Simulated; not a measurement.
input.yaml:

```yaml
crystal:
  lattice:
    - [0.0, 3.8906690349, 3.8906690349]
    - [3.8906690349, 0.0, 3.8906690349]
    - [3.8906690349, 3.8906690349, 0.0]
  atoms:
    - { symbol: Cm, position: [0.75, 0.75, 0.75], spin: 7.74 }
    - { symbol: Cm, position: [0.5, 0.5, 0.5], spin: 7.74 }
    - { symbol: Pb, position: [0.0, 0.0, 0.0] }
    - { symbol: Pb, position: [0.25, 0.25, 0.25] }
basis:
  ecutwfc: 420
  ecutrho_ratio: 4
kpoints:
  mp_grid: { grid: [8, 8, 8] }
hamiltonian:
  xc: pbesol
scf:
  occupations: { method: gaussian, width: 0.05 }
output:
  forces: true
  stress: true
  eigenvalues: true
  populations: true
magnetization:
  spin_polarized: true
```

The start was a prototype's sites filled with these elements, not a measured cell.

Problem. Before reading the output: what should come out?

Solution. Pressure -0.8 GPa, gap on the mesh zero (metallic), site spin moments Cm 7.07 μB (PBEsol, scalar-relativistic).

The output:

```
Pseudopotentials: kind: paw
Pseudopotential: Cm, paw, valence charge 18, recommended cutoff 420 eV (normal), Cm.paw
Pseudopotential: Pb, paw, valence charge 14, recommended cutoff 420 eV (normal), Pb.paw
Crystal: 4 atoms, lattice volume = 117.788 Å³
Basis set: ecut = 420 eV, 2277 PW (Γ), exchange–correlation on 80×80×80 points (8 copies of the dense FFT grid, shifted against one another)
Bands: 48, of which v1, the nominal top of the filled ones, is band 32 counted from 1 (31 counted from 0)
Symmetry: 48 space group operations
Space group: Fd-3m (ITA 227), of the structure as read, at distance tolerance 4.9e-5 Å
Magnetic group: BNS 227.128 (UNI 1630), of the structure as read, at distance tolerance 4.9e-5 Å
k-points: 29 of 512
Initial density: superposition of atomic densities (chi_scale 0.1, normalization cell, long waves kept (reshape's long-wave potential 0.00 eV rms))
Starting moments: Σ|m| = 15.48 μB on 2 of 4 sites
Initial wavefunctions: pseudopotential atomic-orbital guess
Functional: x = pbesol(κ = 0.804, μ = 0.12346), c = pbesol(β = 0.046)
```

```
SCF iter   1: F=—  HF=-55502.554801 eV  |F-HF|=—  |Δ(HF+E_count)|=         —  Δρ=3.97e-2 (↑3.97e-2 ↓3.56e-2)  dr2=2.18e1  dr2_m=4.56e-2  M=16.079 μB ∫|m|=16.089 μB  β_m=0.30  ethr=3.10e-3  ⟨swp⟩=6.7  Hψ=11500  notcnv=0  defer=3
Mixer restart at iter 1: flushing history
SCF iter   2: F=—  HF=-55499.970784 eV  |F-HF|=—  |Δ(HF+E_count)|=    2.58e0  Δρ=2.55e-2 (↑2.51e-2 ↓2.55e-2)  dr2=1.07e1  dr2_m=2.68e-2  M=15.991 μB ∫|m|=16.004 μB  β_m=0.56  ethr=3.10e-3  ⟨swp⟩=3.8  Hψ=5835  notcnv=0  defer=220
SCF iter   3: F=—  HF=-55497.367253 eV  |F-HF|=—  |Δ(HF+E_count)|=    2.60e0  Δρ=7.29e-3 (↑5.58e-3 ↓7.29e-3)  dr2=4.17e-1  dr2_m=1.15e-2  M=15.453 μB ∫|m|=15.487 μB  β_m=0.66  ethr=3.10e-3  ⟨swp⟩=3.2  Hψ=6028  notcnv=0  defer=222
SCF iter   4: F=—  HF=-55497.295881 eV  |F-HF|=—  |Δ(HF+E_count)|=   7.14e-2  Δρ=4.15e-3 (↑2.87e-3 ↓4.15e-3)  dr2=3.10e-2  dr2_m=5.71e-3  M=15.116 μB ∫|m|=15.164 μB  β_m=0.80  ethr=6.52e-4  ⟨swp⟩=3.3  Hψ=5073  notcnv=0  defer=221
SCF iter   5: F=—  HF=-55497.353994 eV  |F-HF|=—  |Δ(HF+E_count)|=   5.81e-2  Δρ=2.91e-3 (↑1.18e-3 ↓2.91e-3)  dr2=1.26e-2  dr2_m=3.40e-3  M=15.021 μB ∫|m|=15.073 μB  β_m=0.90  ethr=4.85e-5  ⟨swp⟩=2.0  Hψ=4951  notcnv=0  defer=221
SCF iter   6: F=—  HF=-55497.370634 eV  |F-HF|=—  |Δ(HF+E_count)|=   1.66e-2  Δρ=6.09e-4 (↑6.09e-4 ↓3.41e-4)  dr2=1.44e-3  dr2_m=1.04e-4  M=15.023 μB ∫|m|=15.078 μB  β_m=0.95  ethr=1.98e-5  ⟨swp⟩=2.0  Hψ=5319  notcnv=0  defer=221
SCF iter   7: F=—  HF=-55497.370549 eV  |F-HF|=—  |Δ(HF+E_count)|=   8.46e-5  Δρ=1.30e-4 (↑1.30e-4 ↓1.02e-4)  dr2=2.55e-5  dr2_m=8.04e-6  M=15.032 μB ∫|m|=15.087 μB  β_m=0.98  ethr=2.26e-6  ⟨swp⟩=2.1  Hψ=4426  notcnv=0  defer=221
SCF iter   8: F=—  HF=-55497.370562 eV  |F-HF|=—  |Δ(HF+E_count)|=   1.32e-5  Δρ=4.04e-5 (↑3.86e-5 ↓4.04e-5)  dr2=3.29e-6  dr2_m=1.00e-6  M=15.039 μB ∫|m|=15.095 μB  β_m=0.99  ethr=3.99e-8  ⟨swp⟩=2.3  Hψ=4425  notcnv=0  defer=221
SCF iter   9: F=—  HF=-55497.370568 eV  |F-HF|=—  |Δ(HF+E_count)|=   5.64e-6  Δρ=2.37e-5 (↑2.01e-5 ↓2.37e-5)  dr2=4.44e-7  dr2_m=4.06e-7  M=15.044 μB ∫|m|=15.099 μB  β_m=0.99  ethr=5.13e-9  ⟨swp⟩=2.1  Hψ=4551  notcnv=0  defer=221
SCF iter  10: F=—  HF=-55497.370571 eV  |F-HF|=—  |Δ(HF+E_count)|=   2.61e-6  Δρ=7.28e-6 (↑6.59e-6 ↓7.28e-6)  dr2=5.42e-8  dr2_m=4.02e-8  M=15.049 μB ∫|m|=15.104 μB  β_m=1.00  ethr=6.93e-10  ⟨swp⟩=2.5  Hψ=4946  notcnv=0  defer=221
SCF iter  11: F=—  HF=-55497.370571 eV  |F-HF|=—  |Δ(HF+E_count)|=   2.72e-7  Δρ=4.14e-6 (↑2.98e-6 ↓4.14e-6)  dr2=5.00e-8  dr2_m=2.77e-9  M=15.050 μB ∫|m|=15.105 μB  β_m=0.92  ethr=8.47e-11  ⟨swp⟩=2.1  Hψ=4566  notcnv=0  defer=221
SCF iter  12: F=-55497.370571 eV  HF=-55497.370571 eV  |F-HF|=1.16e-8  |Δ(HF+E_count)|=   8.56e-8  Δρ=3.45e-6 (↑7.96e-7 ↓3.45e-6)  dr2=1.66e-8  dr2_m=3.48e-9  M=15.051 μB ∫|m|=15.106 μB  ethr=7.82e-11  ⟨swp⟩=9.9  Hψ=13442  notcnv=0
```

```
SCF 1 converged in 12 iterations: F = -55497.370571 eV  dr2 = 1.66e-8
SCF converged after 12 iterations
Magnetization: 15.0509 μB (39.5255 up, 24.4745 down)
Absolute magnetization: 15.1087 μB (∫|ρ↑−ρ↓|, with the PAW one-centre terms)
Per-site moments (μB) at R_I (Å): [(7.06996, 1.38989), (7.06996, 1.38989), (0.02868, 1.38989), (0.02868, 1.38989)]
Free energy (F): -55497.370571 eV
E sigma→0 (E₀):  -55497.365941 eV
Entropy (-TS):   -0.009260 eV (-2.315 meV/atom)
Fermi energy:    13.600133 eV
--- Forces (eV/Å), atoms counted from 1 ---
  atom   1  Cm     0.00000000     0.00000000     0.00000000
  atom   2  Cm     0.00000000     0.00000000     0.00000000
  atom   3  Pb     0.00000000     0.00000000     0.00000000
  atom   4  Pb     0.00000000     0.00000000     0.00000000
--- Stress (GPa, compression-positive) ---
       -0.807547       0.000000       0.000000
        0.000000      -0.807547       0.000000
        0.000000       0.000000      -0.807547
  P = ⅓ Tr σ = -0.8075 GPa (-8.075 kbar)
--- Band table (eV; the first three rows and the last of 58) ---
  k-point 0 ↑: bands = ["-38.5390", "-38.4639", "-8.7572", "-8.7572", "-8.7572", "-8.2696", "-8.2696", "-8.2696", "-3.0231", "-3.0231", "-3.0231", "-3.0067", "-3.0067", "-2.8333", "-2.8333", "-2.8333", "-2.8259", "-2.8259", "3.0689", "7.5078", "10.0413", "10.1471", "10.1471", "10.1471", "10.2507", "10.2507", "10.2507", "10.4996", "10.4996", "10.4996", "10.5922", "10.5922", "10.5922", "10.7296", "11.7981", "11.7981", "11.7981", "12.8423", "12.8423", "12.8423", "12.9503", "12.9503", "13.3712", "16.5377", "16.5377", "16.5377", "18.3698", "18.3698"]
  k-point 1 ↑: bands = ["-38.5369", "-38.4661", "-8.7666", "-8.7666", "-8.7576", "-8.2718", "-8.2596", "-8.2596", "-3.0293", "-3.0293", "-3.0248", "-2.9976", "-2.9976", "-2.8433", "-2.8433", "-2.8374", "-2.8180", "-2.8180", "3.1994", "7.2656", "10.0299", "10.1402", "10.1402", "10.2268", "10.2523", "10.2772", "10.2772", "10.4811", "10.4811", "10.4864", "10.5808", "10.5808", "10.5910", "10.6528", "11.5408", "11.5408", "11.5728", "12.5258", "12.8932", "12.8932", "13.3229", "13.3229", "14.3917", "16.5600", "16.5936", "16.5936", "18.2639", "18.2639"]
  k-point 2 ↑: bands = ["-38.5312", "-38.4718", "-8.7879", "-8.7879", "-8.7598", "-8.2754", "-8.2367", "-8.2367", "-3.0387", "-3.0387", "-3.0292", "-2.9808", "-2.9808", "-2.8546", "-2.8546", "-2.8468", "-2.8122", "-2.8122", "3.5603", "6.7098", "9.9745", "10.1363", "10.1363", "10.2563", "10.3349", "10.3349", "10.3520", "10.4268", "10.4268", "10.4504", "10.5340", "10.5561", "10.5561", "10.5880", "10.8219", "11.1796", "11.1796", "12.9904", "12.9904", "13.5298", "14.0080", "14.0080", "14.9170", "16.5712", "16.7880", "16.7880", "17.9596", "17.9596"]
  k-point 28 ↓: bands = ["-34.7936", "-34.7936", "-6.1694", "-6.1694", "-5.7607", "-5.7607", "-5.3225", "-5.3225", "-3.0627", "-3.0627", "-2.9423", "-2.9423", "-2.9143", "-2.9143", "-2.8886", "-2.8886", "-2.7812", "-2.7812", "5.1910", "5.1910", "10.5625", "10.5625", "13.1705", "13.1705", "13.5687", "13.5687", "13.8594", "13.8594", "13.9737", "13.9737", "14.1747", "14.1747", "14.2256", "14.2256", "14.2991", "14.2991", "14.6486", "14.6486", "14.9072", "14.9072", "15.6167", "15.6167", "16.8032", "16.8032", "17.8425", "17.8425", "19.3173", "19.3173"]
--- Löwdin populations: 4 sites ---
  site symbol       q [e]    m [muB]
     0     Cm     17.9982     7.5192
     1     Cm     17.9982     7.5192
     2     Pb     13.9426    -0.0009
     3     Pb     13.9426    -0.0009
```

Absolute energies hang on the potentials; compare differences alone.

Without a U the 5f levels of Cm lie too near the Fermi level, so their share of the states there, and what hangs on it, is overstated. For elements this heavy, spin–orbit coupling would shift levels and gaps; it isn't included here. The program warned that another magnetic order may lie lower. Site moments are of spin, integrated over atomic spheres. No antiparallel order was tried.

Cost: of two timed runs behind this (inputs of 4 atoms), the shorter took 23 s of wall time and the longer 49 s, on 4 threads (processor not recorded). Among them: PBEsol single point, 23 s. The program was a development build.
